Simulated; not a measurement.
HfS₂ (CdI2 type)

```
CELL_PARAMETERS angstrom
      3.63033     0.00000     0.00000
     -1.81516     3.14395     0.00000
      0.00000     0.00000     5.87901
ATOMIC_POSITIONS crystal
  Hf 0.00000 0.00000 0.00000
  S  0.33333 0.66667 0.24460
  S  0.66667 0.33333 0.75540
```

In each cell atom 1 (Hf, nearest neighbour S at 2.542 Å; its periodic images, 3.6 Å or more away, move with it) moves by s·(0.707, 0.707, 0.000) (along Cartesian [110]), the rest being held.

Computed with r2SCAN+rVV10 (plane waves to 500 eV, PAW, scalar-relativistic). k mesh 8×8×5 (Γ-centred), Fermi-Dirac smearing 0.05 eV. Energies are smeared free energies. HfS2 is run without spin polarisation. HfS2 was relaxed with its symmetry unable to fall. Spin-orbit coupling is left out, though Hf is heavy. The zero of ΔE is the undisplaced structure.

Successive frames, forces in eV/Å:

| frame | ΔE (meV/cell) | F on Hf1 | F on S2 | F on S3 |
|---|---|---|---|---|
| s = 0.102 Å | 23 | (-0.335, -0.335, 0.012) | (0.111, 0.168, 0.060) | (0.225, 0.168, -0.073) |
| s = 0.204 Å | 104 | (-0.814, -0.814, 0.095) | (0.174, 0.406, 0.225) | (0.640, 0.408, -0.321) |
| s = 0.306 Å | 269 | (-1.514, -1.510, 0.316) | (0.216, 0.749, 0.472) | (1.297, 0.761, -0.788) |

Problem. What are the energy and the forces in the next frame, s = 0.408 Å?

Solution. ΔE (meV/cell) = 551.

```tsv
atom	Fx	Fy	Fz
Hf1	-2.455	-2.438	0.741
S2	0.232	1.203	0.790
S3	2.222	1.235	-1.531
```

(A displaced cell: forces are minus the slopes of the energy, force constants its curvatures, and phonons follow from these.)
